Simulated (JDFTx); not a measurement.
PtPb(1 0 -1 0) slab cut from bulk PtPb (space group P6_3/mmc, indices of the conventional cell, lattice of the Materials Project entry mp-1066274, not re-optimised): 6 atoms in 4 planes, a 1x1 cell of 23.91 Å² (|a| = 4.327, |b| = 5.525 Å), 3.5 Å between the outermost planes, Pt outermost, slab composition Pt4Pb2, cell height 19.7 Å, 6×4×1 k mesh, Fermi smearing 0.01 Ha, no spin polarisation. Whether this polymorph is the ambient one wasn't checked.

Profiles through the double layer of this slab, charged, in CANDLE, water, 1 M KCl; PBE, GBRV ultrasoft potentials, plane waves to 20/100 Ha, JDFTx (a modified build). z is the height above the outermost atoms, φ the plane-averaged electrostatic potential energy of an electron (zero in the bulk liquid), ρ_b the bound charge of solvent and ions, s the cavity shape function (0 in the solid, 1 in the liquid).

```csv
z (Å),n (e/Å³),s,φ (eV),ρ_b (10⁻³ e/Å³)
0.84,0.2194,0.00,-0.815,-0.07
1.30,0.0483,0.00,-0.773,-1.01
1.77,0.0117,0.01,-0.222,-3.26
2.24,0.0029,0.12,-0.035,-0.92
2.71,0.0007,0.38,-0.018,0.47
3.18,0.0002,0.68,-0.014,0.15
3.65,0.0000,0.92,-0.011,0.03
4.12,0.0000,1.00,-0.010,0.01
4.59,0.0000,1.00,-0.008,0.00
5.06,0.0000,1.00,-0.007,0.00
5.53,0.0000,1.00,-0.006,0.00
6.00,0.0000,1.00,-0.005,0.00
6.46,0.0000,1.00,-0.004,0.00
6.93,0.0000,1.00,-0.004,0.00
7.40,0.0000,1.00,-0.003,0.00
7.87,0.0000,1.00,-0.003,0.00
```

Task: Is the electrode positively or negatively charged, and roughly by how much?

Result: Positively: σ = 3.5 μC/cm² per face. The liquid's bound charge is of the opposite sign overall, and far from the surface φ decays with the screening length (3.0 Å).
